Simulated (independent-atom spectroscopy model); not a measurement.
**Angle-resolved photoemission from 1.6 nm HfO₂ on SiO₂**

Calculated: angle-resolved photoelectron peak ratio of a uniform film on a substrate, with effective attenuation lengths from TPP-2M inelastic mean free paths (nominal band gaps) corrected for elastic scattering by the single-scattering albedo, Dirac-Hartree-Slater cross sections, magic-angle geometry in the dipole approximation. Angles are from the surface normal. Film HfO₂ (9.63 g/cm³) on SiO₂ (2.2 g/cm³), photon energy 1486.7 eV, peaks Hf 4d5/2 (film) and Si 2s (substrate).

Attenuation lengths: 1.65 nm for the film peak in the film, 1.71 nm for the substrate peak in the film and 3.46 nm in the substrate.

The ratio is R = R∞·[1 − exp(−d/(L_f cos θ))]/exp(−d/(L_s cos θ)), with L_f and L_s the first two lengths and R∞ = 5.513 the ratio of the bulk signals, which holds the third.

```csv
emission angle (°),film/substrate ratio
0,8.71
10,8.91
20,9.59
30,10.9
40,13.4
45,15.4
50,18.4
55,22.9
```
